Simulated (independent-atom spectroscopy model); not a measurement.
**X-ray reflectivity of SnO₂ / Ag / Si**

Simulated: specular X-ray reflectivity by Parratt recursion with Névot-Croce roughness and Henke factors; no beam divergence or background; θ is the grazing angle of incidence, not 2θ. Photon energy 8047.8 eV; layers from the top.

```
layer  density (g/cm³)  thickness (nm)  roughness of its top (nm)
 SnO₂             6.31            8.69                       0.11
   Ag            10.25            2.02                       0.15
   Si             2.33       substrate                       0.46
```

```csv
θ (°),log₁₀ R
0.1,-0.02
0.15,-0.04
0.2,-0.05
0.25,-0.10
0.3,-0.18
0.35,-0.32
0.4,-0.61
0.45,-1.19
0.5,-2.67
0.55,-2.09
0.6,-1.61
0.65,-1.52
0.7,-1.61
0.75,-1.84
0.8,-2.25
0.85,-2.96
0.9,-3.21
0.95,-2.65
1,-2.40
1.05,-2.33
1.1,-2.39
1.15,-2.57
1.2,-2.89
1.25,-3.45
1.3,-4.23
1.35,-3.65
1.4,-3.26
1.45,-3.10
1.5,-3.09
1.55,-3.20
1.6,-3.42
1.65,-3.80
1.7,-4.52
1.75,-5.37
1.8,-4.39
1.85,-4.04
1.9,-3.92
1.95,-3.93
2,-4.03
2.05,-4.18
2.1,-4.34
2.15,-4.46
2.2,-4.53
2.25,-4.60
2.3,-4.71
2.35,-4.85
2.4,-4.90
2.45,-4.78
2.5,-4.61
2.55,-4.48
2.6,-4.44
2.65,-4.48
2.7,-4.62
2.75,-4.89
2.8,-5.38
2.85,-5.88
2.9,-5.35
2.95,-4.94
3,-4.74
3.05,-4.65
```

The reflectivity stays below one half from 0.35° on. Away from its ends the grid shows 6 minima deeper than 0.02 in log₁₀ R, and log₁₀ R is -4.7 at 3.05°.
